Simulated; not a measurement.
An input:

Input:
```yaml
crystal:
  lattice:
    - [2.2117044879, -3.7463754821, 0.0]
    - [2.2117044879, 3.7463754821, 0.0]
    - [0.0, 0.0, 4.4338846695]
  atoms:
    - { symbol: Ga, position: [0.6559304021, 0.3440695979, 0.415288073] }
    - { symbol: Ga, position: [0.3440695979, 0.6559304021, 0.584711927] }
    - { symbol: Ga, position: [0.8440695979, 0.1559304021, 0.915288073] }
    - { symbol: Ga, position: [0.1559304021, 0.8440695979, 0.084711927] }
kpoints:
  mp_grid: { grid: [11, 11, 9] }
  band_path:
    path:
      - [[0.0, 0.0, 0.0], [-0.5, 0.5, 0.0], [-0.33713078, 0.66286922, 0.0]]  # Γ-Y-C_0
      - [[0.33713078, 0.33713078, 0.0], [0.0, 0.0, 0.0], [0.0, 0.0, 0.5], [0.33713078, 0.33713078, 0.5]]  # Σ_0-Γ-Z-A_0
      - [[-0.33713078, 0.66286922, 0.5], [-0.5, 0.5, 0.5], [-0.5, 0.5, 0.0]]  # E_0-T-Y
      - [[0.0, 0.0, 0.0], [0.0, 0.5, 0.0], [0.0, 0.5, 0.5], [0.0, 0.0, 0.5], [-0.5, 0.5, 0.5]]  # Γ-S-R-Z-T
    npoints: 10
basis: { xc_grid: 2 }
hamiltonian:
  xc: lda
  pseudopotentials: { kind: paw }
scf:
  n_extra_bands: 8
  convergence: { dr2_threshold: 0.0000000001 }
  occupations: { method: gaussian, width: 0.1 }
checkpoint: { write: metal.run }
output:
  forces: true
  stress: true
  eigenvalues: true
  cutoff_correction: 700 eV
  dos:
    e_range: [-15.0, 12.0]
    de: 0.05
    nscf_kmesh: { grid: [16, 16, 14] }
    projected: { site_lists: { cell: [Ga] } }
```

Q: How many symmetry operations and irreducible k-points will the run report?

A: 8 operations, 180 of 1089 k-points.

Q: With a cutoff of 420 eV, how many plane waves at Γ?

A: 1477.

It took about 90 core-seconds (a rough figure) on shared server cores.

Space group Cmce (α-Ga). Symmetry was held in the LDA relaxation; of distortions, only those at the zone centre were tested.

Potentials: the later of the program's two PAW sets.

The program is a plane-wave DFT code.
